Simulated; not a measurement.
Zn₂SeS in space group P-4m2 (No. 115; Zn on 2g, Se on 1d, S on 1b) at seven volumes, the unnamed program at the r²SCAN level (PAW), shape and atoms relaxed at each. One row is withheld.

```json
[
 {"V (Å³/atom)": "19.204", "P (GPa)": "8.29", "gap on the k-mesh (eV)": "2.53"},
 {"V (Å³/atom)": "19.837", "P (GPa)": "5.07", "gap on the k-mesh (eV)": "2.41"},
 {"V (Å³/atom)": "20.471", "P (GPa)": "2.33", "gap on the k-mesh (eV)": "2.29"},
 {"V (Å³/atom)": "21.104", "P (GPa)": "0.00", "gap on the k-mesh (eV)": "2.17"},
 {"V (Å³/atom)": "21.737", "P (GPa)": "-1.98", "gap on the k-mesh (eV)": "2.04"},
 {"V (Å³/atom)": "22.370", "P (GPa)": "-3.67", "gap on the k-mesh (eV)": "1.93"},
 {"V (Å³/atom)": "23.003", "P (GPa)": "?", "gap on the k-mesh (eV)": "?"}
]
```

Fit the shown pressures and predict the withheld one.

P = (3/2)B₀(x^(7/2) − x^(5/2))[1 + (3/4)(B′ − 4)(x − 1)] with x = (V₀/V)^(2/3). Least squares on the six rows gives V₀ = 21.105 Å³/atom, B₀ = 71.5 GPa, B′ = 4.35. At V = 23.003, x = 0.9442 and P = -5.11 GPa. The run itself gave -5.10 GPa.

Do the same for the gap.

A parabola in y = ln(V/V₀) gives E_g = 2.17 + (-4.0)y + (-2)y² eV; at y = 0.0861 that is 1.81 eV. The run gave 1.81 eV.

The workflow started from a Materials Project entry (that database holds measured and hypothetical structures alike); the Crystallography Open Database copy checked does not list it. Whether it is the stable phase at ambient conditions was not checked. Symmetry was held in the r²SCAN relaxation; whether a distortion lowers the energy is not shown. Scalar-relativistic: spin–orbit coupling is off unless named, which matters more the heavier the elements.

Potentials: the later of the program's two PAW sets.
